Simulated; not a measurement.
TaAl (rock salt, space group No. 225), PBEsol in a plane-wave PAW code, all energies at zero smearing, with the estimated change up to a 700 eV cutoff added, with one set of potentials and settings (totals compare only within such a set). Cell of 2 atoms (1 Ta, 1 Al): -10330.876 eV.

```
element             reference phase  E (eV/atom)
-------  --------------------------  -----------
Ta       Im-3m, 1 atoms in the cell   -9807.4091
Al       Fm-3m, 1 atoms in the cell    -524.5512
```

Formation energy per atom, worked out: (-10330.876 − 1×(-9807.4091) − 1×(-524.5512))/2 = 0.542 eV/atom (52 kJ per mol of atoms), at 0 K, without zero-point energy or fitted corrections.

The start of the workflow was typed in or built on a structure type; neither database checked (COD, Materials Project) lists it. Whether it is the stable phase at ambient conditions was not checked. The PBEsol relaxation kept the symmetry of its start. At this level the phase is mechanically unstable. No spin polarisation was allowed. Its formation energy is positive at this level, so the cell may be metastable or incomplete. The references are the lowest solids computed at this level, not always the standard phases. Scalar-relativistic: spin–orbit coupling is off unless named, which matters more the heavier the elements.

Potentials: the earlier of the program's two PAW sets. The files were generated under PBE; for other functionals the program regenerates the frozen cores, and for LDA and PBEsol the local potential too.
